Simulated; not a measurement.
Question: MoIr in space group Pmma (No. 51; Mo on 2e, Ir on 2f) is relaxed with plane-wave PAW r²SCAN. What lattice parameters of the conventional cell result?

Answer: a = 4.432 Å, b = 2.758 Å, c = 4.821 Å.

Question: Give the free coordinates with the occupied sites.

Answer: In one choice of origin and axes:

| atom | site | symmetry | x | y | z |
|---|---|---|---|---|---|
| Mo | 2e | mm2 | 0.7500 | 0.0000 | 0.1705 |
| Ir | 2f | mm2 | 0.2500 | 0.5000 | 0.3250 |

The workflow started from a Materials Project entry (that database holds measured and hypothetical structures alike); the Crystallography Open Database files this formula in space group No. 51, but the cells were not matched. Whether it is the stable phase at ambient conditions was not checked. The cell was relaxed with r²SCAN under the symmetry of its start; whether a distortion lowers the energy is not shown. No spin polarisation was allowed. Axis ratios of metals converge slowly with the k-mesh, so a and c are less sure than the volume. Spin–orbit coupling is left out wherever it is not named.

Potentials: the later of the program's two PAW sets.
